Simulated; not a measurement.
Gd:
```cif
data_Gd9
_chemical_formula_sum 'Gd9'
_space_group_name_H-M_alt 'R-3m :H'
_space_group_IT_number 166
_space_group_name_Hall '-R 3 2"'
_cell_length_a 3.53639
_cell_length_b 3.53639
_cell_length_c 25.56744
_cell_angle_alpha 90.000
_cell_angle_beta 90.000
_cell_angle_gamma 120.000
loop_
_atom_site_label
_atom_site_type_symbol
_atom_site_symmetry_multiplicity
_atom_site_Wyckoff_symbol
_atom_site_fract_x
_atom_site_fract_y
_atom_site_fract_z
_atom_site_occupancy
Gd1 Gd 3 a 0.00000 0.00000 0.00000 1
Gd2 Gd 6 c 0.00000 0.00000 0.22177 1
```
(The calculation used a cell of 3 atoms; values per cell refer to that cell.)
The run is spin-polarised, in the one order tried: ferromagnetic.

Relaxed at zero pressure with PBEsol in a plane-wave PAW code.

**Question.** The volume is lowered by 6 % and shape and atoms relax at that volume. What pressure results, and how do the axes share the change?

**Answer.** 2.4 GPa; a -2.1 %, b -2.1 %, c -2.0 %; the energy rises by 13 meV/atom.

**Question.** Give the new structure.

**Answer.** 
Space group R-3m, hexagonal axes (No. 166); a = b = 3.4633 Å, c = 25.0582 Å, α = β = 90.00°, γ = 120.00°

```json
[
 {"atom": "Gd", "site": "3a", "symmetry": "-3m", "x": "0.0000", "y": "0.0000", "z": "0.0000"},
 {"atom": "Gd", "site": "6c", "symmetry": "3m", "x": "0.0000", "y": "0.0000", "z": "0.2220"}
]
```

The phase is kept; no other phase was compared at this pressure.

The workflow started from a Materials Project entry (that database holds measured and hypothetical structures alike); the Crystallography Open Database copy checked does not list it. It is not the phase usual at ambient conditions (space group No. 194). Symmetry was held in the PBEsol relaxation; its stability against distortions is not shown here. Magnetic state: ferromagnetic, the only order run, not a proven ground state. Caveat: open 4f shells can settle in a state that is not the lowest. The program gave a warning on the electronic state, which may not be the lowest. No Hubbard U is applied. Axis ratios of metals converge slowly with the k-mesh, so a and c are less sure than the volume. Spin–orbit coupling is left out wherever it is not named.

Potentials: the later of the program's two PAW sets.
